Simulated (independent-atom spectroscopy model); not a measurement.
# Electron backscattering and penetration of LiSbMo₂O₈

Material: LiSbMo₂O₈, density 4.845 g/cm³ (from a DFT-relaxed cell). Monte Carlo simulation with 6000 electron tracks, free-atom Dirac elastic cross sections and the Joy-Luo stopping power; no straggling, secondaries or channelling.

Input settings:

```yaml
task: "sem"
elements: ["Li", "Sb", "Mo", "O"]
counts: [1, 1, 2, 8]
density: 4.845   # g/cm^3
beam_energy: [5, 7, 15]   # keV
tilt: 30   # deg
```

Beam tilt 30° from the normal.

```csv
beam (keV),backscatter coefficient,mean exit energy / beam energy,depth holding 99 % of tracks (nm),median deposition depth (nm),radius holding 90 % of exits (nm)
5,0.32,0.70,200,59,110
7,0.33,0.70,320,100,190
15,0.34,0.71,1100,340,660
```

Run: 0.68 s of CPU time on 1 thread of Intel(R) Xeon(R) Processor @ 2.60GHz (shared host), peak memory 0.87 GiB.
